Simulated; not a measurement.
Mn (bcc (W type), Im-3m) under volume change, LDA (plane waves, PAW), scaled uniformly.

| V (Å³/atom) | E − E(relaxed) (meV/atom) | P (GPa) |
|---|---|---|
| 9.199 | 99.7 | 38.16 |
| 9.502 | 41.8 | 23.35 |
| 9.806 | 9.9 | 10.74 |
| 10.109 | 0.0 | 0.00 |
| 10.412 | 8.9 | -9.14 |
| 10.715 | ? | ? |
| 11.019 | ? | ? |

Complete the blanks.


- 11.019, E − E(relaxed) (meV/atom): 72.1
- 11.019, P (GPa): -23.50
- 10.715, E − E(relaxed) (meV/atom): 33.7
- 10.715, P (GPa): -16.90

What does a third-order Birch–Murnaghan fit give for V₀, B₀ and B′?

V₀ = 10.11 Å³/atom, B₀ = 329 GPa, B′ = 4.4.

This is a known high-temperature phase of the composition, computed here at zero pressure and temperature. The LDA relaxation kept the symmetry of its start; its stability against distortions is not shown here. The workflow began spin-polarised and lost its moments. The cell computed holds one magnetic atom, so no antiferromagnetic order was within reach. The volume moved by -31 % from the start of the relaxation. The volume fell by over 15 % from the filed cell, which may lack light atoms or belong to other conditions.

Potentials: the later of the program's two PAW sets.
